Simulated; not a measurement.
**Pt2Br: settings compared**

The command:

```bash
dft run input.yaml --threads 1 --pin off --max-ram 2560MiB --backend cpu --events-out ev --progress --plain --runs-dir out
```

The input file (plane waves):

```yaml
crystal:
  lattice:
    - [-0.05004603, 3.88353841, 3.86882307]
    - [3.75472739, 0.17166245, 3.6471156]
    - [3.89108834, 3.79819189, 0.0353015]
  atoms:
    - { symbol: Br, position: [0.980452, 0.005681, 0.969639] }
    - { symbol: Br, position: [0.282458, 0.252049, 0.228467] }
    - { symbol: Pt, position: [0.632872, 0.62904, 0.635549] }
    - { symbol: Pt, position: [0.172876, 0.639994, 0.598489] }
    - { symbol: Pt, position: [0.608866, 0.608742, 0.11069] }
    - { symbol: Pt, position: [0.631635, 0.122226, 0.632332] }
kpoints:
  mp_grid: { grid: [4, 4, 4], shift: [0.5, 0.0, 0.5] }
magnetization:
  spin_polarized: false
scf:
  occupations: { method: fermi_dirac, width: 0.0189 }
hamiltonian:
  pseudopotentials: { kind: paw }
  xc: pbe
basis:
  ecutwfc: 420
output:
  forces: true
  stress: true
  eigenvalues: true
```

Origin of the cell: a known structure type with other elements, at an estimated volume, so it need not be a known compound.

Output of this run (shortened):

```
SCF iter   1: F=—  HF=-55653.367504 eV  Δρ=1.13e-2  dr2=1.35e-1
SCF iter   2: F=—  HF=-55653.351478 eV  Δρ=5.86e-3  dr2=4.50e-2  defer=40
SCF iter   3: F=—  HF=-55653.344511 eV  Δρ=9.15e-4  dr2=1.28e-3  defer=50
SCF iter   4: F=—  HF=-55653.344449 eV  Δρ=2.30e-4  dr2=1.01e-4  defer=50
SCF iter   5: F=—  HF=-55653.344433 eV  Δρ=7.07e-5  dr2=6.48e-6  defer=50
SCF iter   6: F=—  HF=-55653.344440 eV  Δρ=1.85e-5  dr2=4.62e-7  defer=50
SCF iter   7: F=-55653.344440 eV  HF=-55653.344440 eV  Δρ=5.35e-6  dr2=4.17e-8
SCF 1 converged in 7 iterations: F = -55653.344440 eV  dr2 = 4.17e-8
SCF converged after 7 iterations
Free energy (F): -55653.344440 eV
Harris-Foulkes:  -55653.344440 eV  (|F-HF|=7.63e-9)
Internal energy: -55653.337400 eV  (E = F + TS)
E sigma→0 (E₀):  -55653.340920 eV
Entropy (-TS):   -0.007040 eV (-1.173 meV/atom)
Fermi energy:    15.812399 eV
--- Per-component energies (eV) ---
  E_band       = -897.518597
  E_kinetic    = 2825.829215
  E_local      = -9279.478363  (includes V_loc(G=0)·N_el)
  E_nonlocal   = 946.045852
  E_hartree    = 3604.588881
  E_xc         = -1573.773841
  E_vxc        = -1415.841327  (∫ρ·V_xc dr)
  E_paw        = -42313.518964  (= ΣΔE_a)
  E_vpaw       = -1183.250940  (= ΣTr[D̂ρ^β])
  E_aug_tail   = 0.000800  (compensation charges beyond the density's cutoff)
  E_ewald      = -9863.030980
  E_smearing   = -0.007040  (= −TS)
  Σ components = -55653.344440   (vs F -55653.344440, Δ=0.00e0)
--- Forces (eV/Å), atoms counted from 1 ---
  atom   1  Br    -0.053772    -0.417176    -0.009368
  atom   2  Br    -0.053515     0.076570    -0.563311
  atom   3  Pt    -1.820450    -0.609647     1.016152
  atom   4  Pt     1.602346    -1.109120    -0.887987
  atom   5  Pt     0.431713     1.629056    -0.207098
  atom   6  Pt    -0.106360     0.430311     0.651658
  max |Σ_I F_I| component: 4.52e-5 eV/Å
--- Stress (GPa, compression-positive) ---
       16.505830       1.570378      -0.936630
        1.570378      12.346050      -1.897046
       -0.936632      -1.897047      11.704558
  P = ⅓ Tr σ = 13.5188 GPa (135.188 kbar)
```

The same input was run again with these changes:

1. `scf.algorithm` default → density_mixing; `scf.lower_state_search` default → "off"
2. `scf.algorithm` default → direct_min; `kpoints.mp_grid.grid` [4, 4, 4] → [5, 5, 5]
3. `scf.algorithm` default → direct_min
4. `magnetization` { spin_polarized: false } → { spin_polarized: true, initial_magnetization: 1 }; `scf.max_iter` default → 60; typed moments: none

```csv
run,end,SCF iterations,P (GPa),max force component (eV/Å),moment (μB),ΔE(σ→0) (meV/atom)
base,converged,7,13.52,1.820,–,0
1,converged,7,13.52,1.820,–,0.00
2,converged,5,13.56,1.829,–,3.15
3,converged,5,13.52,1.820,–,0.00
4,converged,11,13.52,1.820,0.00,0.00
```

Energies are compared only where functional, datasets, charge and starting cell are the same.

Caveats of the base run: no moments, though an odd count or open d shells may carry them; no spin-orbit coupling, though heavy elements are present; the k mesh is coarse if the cell is a metal.

Run 4: a starting moment was lost.

The base run took 7.5 s of wall time on 1 CPU thread(s) of a shared host, from the program's own first density.
